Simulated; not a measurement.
ScAs$_{4}$Ge$_{2}$:
```yaml
crystal:
  lattice:
    - [3.84332, 0.00000, 0.00000]
    - [-1.92166, 3.32842, 0.00000]
    - [0.00000, 0.00000, 47.00000]
  atoms:
    - { symbol: As, position: [0.33333, 0.66667, 0.39152] }
    - { symbol: Ge, position: [0.66667, 0.33333, 0.41556] }
    - { symbol: As, position: [0.66667, 0.33333, 0.46692] }
    - { symbol: Sc, position: [0.00000, 0.00000, 0.50000] }
    - { symbol: As, position: [0.33333, 0.66667, 0.53308] }
    - { symbol: Ge, position: [0.33333, 0.66667, 0.58444] }
    - { symbol: As, position: [0.66667, 0.33333, 0.60848] }
```
The layer is periodic in x and y and isolated along z.

Relaxed with PBE.

**Question.** All from the unnamed program at the PBE level (PAW), unless another level is named. Give the highest zone-centre frequency.

**Answer.** 293 cm⁻¹.

**Question.** Predict the dynamical stability at Γ.

**Answer.** no clearly imaginary mode.

Space group P-3m1 (MA2Z4 (octahedral core, outer Z over the far inner Z)-type). The layer was typed in or built on a layer type; whether it exists free-standing was not checked. Symmetry was held in the PBE relaxation. The workflow began spin-polarised and lost its moments. The cell computed holds one Sc atom, so antiferromagnetic order between Sc atoms was not within reach. As this level gives no gap, phonon frequencies hold no LO–TO term and depend on the k-mesh and smearing (Fermi–Dirac, 0.1 eV here).

Potentials: the later of the program's two PAW sets.
